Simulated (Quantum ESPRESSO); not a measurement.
Sr3AlO4F, space group I4/mcm (No. 140):

```
CELL_PARAMETERS angstrom
     -3.41789     3.41789     5.63131
      3.41789    -3.41789     5.63131
      3.41789     3.41789    -5.63131
ATOMIC_POSITIONS crystal
  Sr 0.83126 0.33126 0.16252
  Sr 0.16874 0.66874 0.83748
  Sr 0.33126 0.16874 0.50000
  Sr 0.66874 0.83126 0.50000
  Sr 0.25000 0.25000 0.00000
  Sr 0.75000 0.75000 0.00000
  Al 0.75000 0.25000 0.50000
  Al 0.25000 0.75000 0.50000
  O  0.50583 0.00583 0.21550
  O  0.49417 0.99417 0.78450
  O  0.00583 0.79033 0.50000
  O  0.99417 0.20967 0.50000
  O  0.79033 0.29033 0.78450
  O  0.20967 0.70967 0.21550
  O  0.29033 0.50583 0.50000
  O  0.70967 0.49417 0.50000
  F  0.50000 0.50000 0.00000
  F  0.00000 0.00000 0.00000
```
The cell comes from the Materials Project (a computed structure). It is Sr3AlO4F in I4/mcm; whether this form has been observed was not checked. Stability against distortions was not tested.

| site | Wyckoff letter | site symmetry |
|---|---|---|
| Sr1 | h | m2m |
| Sr2 | a | 422 |
| Al | b | -42m |
| O | l | m |
| F | c | 4/m |

Cores are frozen. Against all-electron runs on small test molecules, this scheme's |Vzz| missed by −7 % on Al, −2 to +6 % on O, −6 to +4 % (−29 % in KF) on F. Sr had no test against all-electron runs.

Problem. Where does symmetry force the field gradient to vanish or to be axial, and what does PBE PAW (JTH datasets; density from pw.x of a modified build of Quantum ESPRESSO, gradients reconstructed from it by a script) give?

Solution. 
```
site                                by symmetry  Vzz (a.u.)   η_Q
----  -----------------------------------------  ----------  ----
Sr1                                   η is free       0.305  0.02
Sr2   axial, η = 0 (an axis of order 3 or more)       0.469  0.00
Al    axial, η = 0 (an axis of order 3 or more)      -0.158  0.00
O                                     η is free      -0.210  0.11
F     axial, η = 0 (an axis of order 3 or more)       0.073  0.00
```
